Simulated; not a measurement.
CaZrN2 (Pna2_1), relaxed with PBE (plane waves, PAW): a = 6.559 Å, b = 7.956 Å, c = 4.928 Å, α = β = γ = 90.00°.

```
Item                             Value
-------------------------------  -----
gap (eV)                          2.42
ΔH_f (eV/atom)                   -1.41
electron conductivity mass (mₑ)   0.93
```

The same phase is relaxed and computed with r²SCAN in the same code. What are the cell and these values now?

a = 6.543 Å, b = 8.006 Å, c = 4.809 Å, α = β = γ = 90.00°.

- gap (eV): 2.25
- ΔH_f (eV/atom): -1.65
- electron conductivity mass (mₑ): 0.83

Typed or built starts, not in the databases checked: CaZrN2, Pna2_1 (Ca on 4a, Zr on 4a, N on 4a, N on 4a). All cells were relaxed under the symmetry of their starts (and spin orders); stability against distortions was not tested throughout. Named crystals with no word on spin ran without spin polarisation. Scalar-relativistic: spin–orbit coupling is off unless named, which matters more the heavier the elements.

Potentials: the earlier of the program's two PAW sets. The files were generated under PBE; for other functionals the program regenerates the frozen cores, and for LDA and PBEsol the local potential too.

The program is a plane-wave DFT code.

Formation energies count from the lowest solids of the elements computed at the same level, not from gases.
